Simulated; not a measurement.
The relaxed structure here is a generated cell of AlRu: the first start was made by placing the elements on the sites of a structure type, and the end was not matched to a known phase here, so it may be hypothetical.

A relaxed structure of AlRu. Method: PBE (plane waves to 420 eV, PAW, scalar-relativistic).

```
CELL_PARAMETERS angstrom
      1.49330    -4.58139     0.00000
      1.49330     4.58139     0.00000
      0.00000     0.00000     4.12182
ATOMIC_POSITIONS crystal
  Al 0.59291 0.40709 0.75000
  Al 0.40709 0.59291 0.25000
  Ru 0.86390 0.13610 0.75000
  Ru 0.13610 0.86390 0.25000
```

Question: Find the space group and the Wyckoff positions (tolerance 0.01 Å).

Answer: Space group Cmcm (No. 63); a = 2.987 Å, b = 9.163 Å, c = 4.122 Å, α = β = γ = 90.00°

```csv
atom,site,symmetry,x,y,z
Al,4c,m2m,0.0000,0.5929,0.2500
Ru,4c,m2m,0.0000,0.1361,0.7500
```

Question: Give the shortest distances between elements (the closest pairs, up to four, under 3.6 Å).

Answer: Al–Ru 2.48 Å; Al–Al 2.67 Å; Ru–Ru 2.99 Å.

| Item | Result |
|---|---|
| Volume per atom | 14.10 Å³ |
| Band gap | no gap (metallic) |
| Density of states at the Fermi level | about 0.85 states/eV/atom (0.05 eV Fermi–Dirac broadening, 16×16×11 k-mesh) |

No spin polarisation in the result.

The run could not lower the symmetry of its start; a shaken copy of this end point relaxes with PBE to Pm-3m (No. 221), 0.21 eV/atom lower.
